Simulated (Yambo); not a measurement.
BSE-type run in Yambo on GeSi (wurtzite, space group P6_3mc, No. 186) under biaxial strain of +1 % along x and y, z relaxed, at zero momentum.

Quantum ESPRESSO step (PBE, PseudoDojo stringent norm-conserving files, scalar-relativistic):
```
&CONTROL
  calculation = 'nscf'
  pseudo_dir = './pseudo'
  outdir = './out'
/
&SYSTEM
  ibrav = 0
  nat = 4
  ntyp = 2
  ecutwfc = 124.0
  ecutrho = 496.0
  occupations = 'fixed'
  force_symmorphic = .true.
  nbnd = 61
/
&ELECTRONS
  conv_thr = 4e-09
  diago_full_acc = .true.
  diago_thr_init = 1e-08
/
ATOMIC_SPECIES
Si 28.0850 Si.upf
Ge 72.6300 Ge.upf
CELL_PARAMETERS angstrom
  3.941407228886   0.000000000000   0.000000000000
 -1.970703614443   3.413358786875   0.000000000000
  0.000000000000   0.000000000000   6.415783211000
ATOMIC_POSITIONS crystal
Si   0.666666667000   0.333333333000   0.875559418200
Si   0.333333333667   0.666666666333   0.375559418200
Ge   0.666666667000   0.333333333000   0.499440581800
Ge   0.333333333667   0.666666666333   0.999440581800
K_POINTS automatic
9 9 4 0 0 0
```

Yambo input:
```
rim_cut
optics
bse
bss
dipoles
em1s
RandQpts= 1000000
RandGvec= 1 Ry
FFTGvecs= 40 Ry
Chimod= "HARTREE"
BSKmod= "SEX"
BSEmod= "resonant"
BSSmod= "hs"
BSENGexx= 15 Ry
BSENGBlk= 4 Ry
% KfnQP_E
 0.554 | 1.0 | 1.0 |
%
% BSEQptR
 1 | 1 |
%
% BSEBands
 22 | 31 |
%
% BEnRange
 0.0 | 5.8 | eV
%
% BDmRange
 0.15 | 0.15 | eV
%
BEnSteps= 116
% BLongDir
 0.0 | 0.0 | 1.0 |
%
BSHayTrs= -0.02
BSSNEig= 24
WRbsWF
% BndsRnXs
 9 | 57 |
%
NGsBlkXs= 4 Ry
% LongDrXs
 1.0 | 1.0 | 1.0 |
%
```

From the report:

The dimension is k points × valence × conduction bands = 324 × 5 × 5 = 8100.
```
  [SLEPC] Approach                          : Krylov-Schur
  [SLEPC] Number of requested eigenvalues   :  24
  [SLEPC] Number of eigenvalues        [NEV]:  24
   [K] Dimension                                    :   8100
   [K] Bands                                        :  22  31
   [K] Exchange res                                 : yes
   [K] Correlation res                              : yes
   [K] W interaction is bare                        : no
   [K] RL vectors exchange                          :   579
   [K] RL vectors correlation                       :   97
   [W] Matrix size                                  :   97
   [W] Bands                                        :    9   57
   [W] Coulomb Cutoff                               : none
   [W] Hxc Kernel                                   : HARTREE
```

Spin-orbit coupling is not included.

The structure is a Materials Project entry; no match was found in the copy of COD used, and its stability was not checked.
